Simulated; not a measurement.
Two states of FeSb

```yaml
crystal:
  lattice:
    - [5.54935, 2.77468, 2.77468]
    - [2.77468, 5.54935, 2.77468]
    - [2.77468, 2.77468, 5.54935]
  atoms:
    - { symbol: Fe, position: [0.00000, 0.00000, 0.00000] }
    - { symbol: Fe, position: [0.50000, 0.50000, 0.50000] }
    - { symbol: Sb, position: [0.25000, 0.25000, 0.25000] }
    - { symbol: Sb, position: [0.75000, 0.75000, 0.75000] }
```

Single point with r2SCAN. Cutoff 500 eV, PAW datasets, 6×6×6 Γ-centred k mesh, gaussian filling (width 0.011 eV).

State A: Fe1 up, Fe2 down (collinear spin). State B: Fe1 up, Fe2 up (collinear spin).

Question: Compare the two self-consistent states.

Answer: State A is lower by 13.5 meV an atom at zero smearing.

```
state  free energy (meV/atom)  largest moment in a small sphere (μB)  net moment (μB/cell)  gap on mesh (eV)  pressure (GPa)  largest force (eV/Å)
    A                     0.0                                   3.27                  0.00             metal            -0.1                  0.00
    B                    13.5                                   3.09                  5.99             metal            -3.3                  0.03
```

Origin: a known structure type with other elements, at an estimated volume, so it need not be a known compound. Caveats: the k mesh is coarse if the cell is a metal.

Time and hardware: of two timed runs behind this (inputs of 4 atoms), the shorter needed 1.7 min of wall time and the longer 5.7 min, on one thread (processor not recorded). The program was a development build.
